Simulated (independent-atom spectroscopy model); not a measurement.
# X-ray reflectivity of MoSe₂ / CuO / BaTiO₃ / Al₂O₃

Simulated: specular X-ray reflectivity by Parratt recursion with Névot-Croce roughness and Henke factors; no beam divergence or background; θ is the grazing angle of incidence, not 2θ. Photon energy 6930.3 eV; layers from the top.

```tsv
layer	density (g/cm³)	thickness (nm)	roughness of its top (nm)
MoSe₂	6.3	31.2	0.4
CuO	5.59	53.8	0.94
BaTiO₃	5.58	18.1	0.32
Al₂O₃	3.95	substrate	0.43
```

```csv
θ (°),log₁₀ R
0.06,-0.01
0.07,-0.01
0.08,-0.01
0.09,-0.01
0.1,-0.01
0.11,-0.02
0.12,-0.02
0.13,-0.02
0.14,-0.02
0.15,-0.02
0.16,-0.02
0.17,-0.03
0.18,-0.03
0.19,-0.03
0.2,-0.03
0.21,-0.03
0.22,-0.04
0.23,-0.04
0.24,-0.04
0.25,-0.04
0.26,-0.05
0.27,-0.05
0.28,-0.05
0.29,-0.06
0.3,-0.06
0.31,-0.07
0.32,-0.07
0.33,-0.08
0.34,-0.09
0.35,-0.10
0.36,-0.12
0.37,-0.15
0.38,-0.20
0.39,-0.27
0.4,-0.38
0.41,-0.53
0.42,-0.72
0.43,-0.81
0.44,-0.89
0.45,-0.97
```

The reflectivity stays below one half from 0.4° on. Away from its ends the grid shows no minima deeper than 0.02 in log₁₀ R, and log₁₀ R is -1.0 at 0.45°.
